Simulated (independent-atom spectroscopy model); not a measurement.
## LaMg₂Ni: calculated X-ray and electron spectroscopy data

Density 4.493 g/cm³ (from a cell in the Crystallography Open Database); formula mass 246 g/mol; mass fractions La 56.4 %, Mg 19.8 %, Ni 23.8 %.

**Photoelectron survey.** Simulated without chemical shifts from Dirac-Slater cross sections, dipole angular factors and TPP-2M paths; analyser transmission is flat. The TPP-2M gap parameter is set to 0, which shortens the paths if the solid is an insulator. Listed are full shells bound by more than 14 eV, with kinetic energy above 150 eV and area above 1 % of the strongest (a doublet is listed only if both partners pass the cuts on binding and kinetic energy, and then whole if its stronger partner passes 1 %); Auger lines and the 2s levels of N, O and F are left out, and shallow levels are bands in real solids.

Conditions: photon energy 1486.7 eV, 54.7° between source and analyser.

```csv
binding energy (eV),assignment,relative intensity
16.8,La 5p3/2,3.1
19.3,La 5p1/2,1.6
34.3,La 5s,1.6
49.3,Mg 2p,4.4
66.2,Ni 3p3/2,9.5
68.0,Ni 3p1/2,4.9
88.6,Mg 2s,7.5
102.5,La 4d5/2,24.7
105.3,La 4d3/2,17.1
110.8,Ni 3s,5.7
196.0,La 4p3/2,17.7
205.8,La 4p1/2,8.5
274.7,La 4s,6.9
836.0,La 3d5/2,100.0
852.7,Ni 2p3/2,50.6
853.0,La 3d3/2,67.9
870.0,Ni 2p1/2,25.7
1008.6,Ni 2s,15.3
1128.0,La 3p3/2,29.6
1209.0,La 3p1/2,11.4
1303.0,Mg 1s,36.6
```

**Photon attenuation.** Calculated by the mixture rule from the Elam, Ravel and Sieber tables (narrow beam).

| hν (keV) | μ/ρ (cm²/g) | half-value layer (mm) | photo (%) | coherent (%) | incoherent (%) |
| --- | --- | --- | --- | --- | --- |
| 4.51 | 287.0 | 0.00537 | 98.6 | 1.4 | 0.0 |
| 32.8 | 6.742 | 0.229 | 91.0 | 7.2 | 1.7 |
| 80 | 2.569 | 0.601 | 90.6 | 4.6 | 4.8 |
| 100 | 1.445 | 1.07 | 86.2 | 5.5 | 8.3 |
| 122.1 | 0.8803 | 1.75 | 80.4 | 6.3 | 13.3 |
| 150 | 0.5450 | 2.83 | 72.4 | 7.1 | 20.6 |
| 300 | 0.1592 | 9.69 | 35.4 | 6.7 | 58.0 |
| 356 | 0.1300 | 11.9 | 27.3 | 5.9 | 66.9 |
| 488 | 0.09693 | 15.9 | 16.2 | 4.3 | 79.5 |
| 661.7 | 0.07769 | 19.9 | 9.7 | 3.0 | 87.4 |

**X-ray optical constants.** Computed refractive index n = 1 − δ + iβ (Henke tables, independent atoms, no near-edge structure). The attenuation length counts photoabsorption alone, and no critical angle is given where β exceeds 0.3 δ.

```
hν (eV)          δ          β  attenuation length (μm)  critical angle (°)
  91.84  1.202e-02  2.548e-02                   0.0422                   –
    137  2.854e-02  2.276e-02                   0.0316                   –
  183.3  1.404e-02  5.682e-03                   0.0947                   –
  392.4  3.145e-03  9.644e-04                    0.261                   –
    676  1.019e-03  2.079e-04                    0.702                2.59
  929.7  5.454e-04  4.011e-04                    0.265                   –
 6930.3  1.643e-05  2.132e-06                     6.68               0.328
 8047.8  1.229e-05  1.246e-06                     9.84               0.284
 9251.7  9.525e-06  1.004e-06                     10.6               0.250
  12600  5.225e-06  3.228e-07                     24.3               0.185
  15300  3.544e-06  1.562e-07                     41.3               0.153
```

The total electron density is 1.20 per Å³.
